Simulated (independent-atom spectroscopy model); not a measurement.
Simulated ion backscattering from a thin film (Rutherford cross sections with L'Ecuyer screening, mean atomic weights, no energy loss or resonances); ideal resolution, and atoms about as light as the ion give no peak. Conditions: 2 MeV ⁷Li ions, scattering angle 120°.

Task: Every element of the compound shows at least one peak. Which elements are present, and in what ratio?

```csv
energy (keV),relative intensity
1000,22.4
1477,100.0
```

In this model the signal per atom, relative to the largest, is 0.224 for the peak at 1000, 1.00 for the peak at 1477.

Result: GaP. Assignments: 1000 P, 1477 Ga. Intensity over signal per atom gives P 22.4/0.224 ≈ 100, Ga 100.0/1.00 ≈ 100, in the ratio 1 : 1.
